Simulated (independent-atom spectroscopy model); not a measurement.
Calculated for a thin film: kinematic factor at the mean atomic weight, Rutherford cross section in the laboratory frame with L'Ecuyer screening, area = atoms × cross section. Energy loss, isotope splitting and nuclear resonances are left out, resolution is ideal, and atoms about as light as the ion give no peak. Conditions: 0.3 MeV ¹H ions, scattering angle 165°.

Problem. Which composition gives this spectrum?

```tsv
energy (keV)	relative intensity
168.8	9.6
234.1	44.1
243.5	11.2
280.5	100.0
```

In this model the signal per atom, relative to the largest, is 0.0120 for the peak at 168.8, 0.0881 for the peak at 234.1, 0.112 for the peak at 243.5, 1.00 for the peak at 280.5.

A. Li₈CoO₅F
B. LiCo₅O₇F
C. Li₄Co₇O₂F₁₄
D. Li₄Co₃OF₁₁

Solution. A. Assignments: 168.8 Li, 234.1 O, 243.5 F, 280.5 Co. Intensity over signal per atom gives Li 9.6/0.0120 ≈ 800, O 44.1/0.0881 ≈ 500, F 11.2/0.112 ≈ 100, Co 100.0/1.00 ≈ 100, in the ratio 8 : 5 : 1 : 1.
